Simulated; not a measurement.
Sc2CS2:
```
CELL_PARAMETERS angstrom
      3.51822     0.00000     0.00000
     -1.75911     3.04686     0.00000
      0.00000     0.00000    37.00000
ATOMIC_POSITIONS crystal
  S  0.33333 0.66667 0.42552
  Sc 0.66667 0.33333 0.46383
  C  0.00000 0.00000 0.50000
  Sc 0.33333 0.66667 0.53617
  S  0.66667 0.33333 0.57448
```
Free-standing layer in the xy plane with vacuum along z and no interaction between images.

Relaxed with r²SCAN+D4. Special points in fractions of this cell's reciprocal vectors: Γ (0.000, 0.000, 0.000); M (0.500, 0.000, 0.000); K (0.333, 0.333, 0.000).

Problem. List the band energies nearest the Fermi level at these points for the unnamed program at the r²SCAN+D4 level (PAW).

Solution. In eV from the Fermi level; about four levels below and three above (degenerate sets whole), none deeper than 8.9 eV; points with the same levels are listed once.

```json
[
 {"k": "Γ", "below": "-1.24 -1.24 -0.41 -0.41", "above": "0.81 1.29 1.29"},
 {"k": "M", "below": "-1.12 -0.92 -0.81 -0.08", "above": "0.04 2.24 4.19"},
 {"k": "K", "below": "-1.50 -1.50 -0.74 -0.74 -0.55", "above": "4.24 4.24 4.34"}
]
```

Space group P-3m1 (M2XT2 MXene (fcc sites)-type). The layer was typed in or built on a layer type; whether it exists free-standing was not checked. The r²SCAN+D4 relaxation kept the symmetry of its start; its stability against distortions is not shown here. The run is not spin-polarised.

Potentials: the later of the program's two PAW sets.
